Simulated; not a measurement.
Crystals of one structure type (rock salt) and one family of elements, relaxed and computed with DFT-PBEsol with PAW potentials.

| crystal | K_Hill (GPa) | G_Hill (GPa) |
|---|---|---|
| BaS | 46.5 | 26.0 |
| MgTe | 49.9 | 33.1 |
| CaSe | 52.1 | ? |
| CaS | 61.6 | 42.0 |
| BaO | 77.8 | 37.6 |
| SrO | 93.8 | 59.5 |
| CaO | 116 | 80.2 |

Task: Fit a straight line to ln G against ln K and predict the withheld value.

Result: Least squares on the 6 shown rows: ln G = 1.07 × ln K + (-0.785), with a scatter of 13 %. For CaSe this gives 31.3. The run itself gave 34.8, within the scatter.

Standing as an ambient phase not checked: MgTe, rock salt. All cells were relaxed under the symmetry of their starts (and spin orders); stability against distortions was not tested throughout. Scalar-relativistic: spin–orbit coupling is off unless named, which matters more the heavier the elements.

Potentials: the later of the program's two PAW sets.
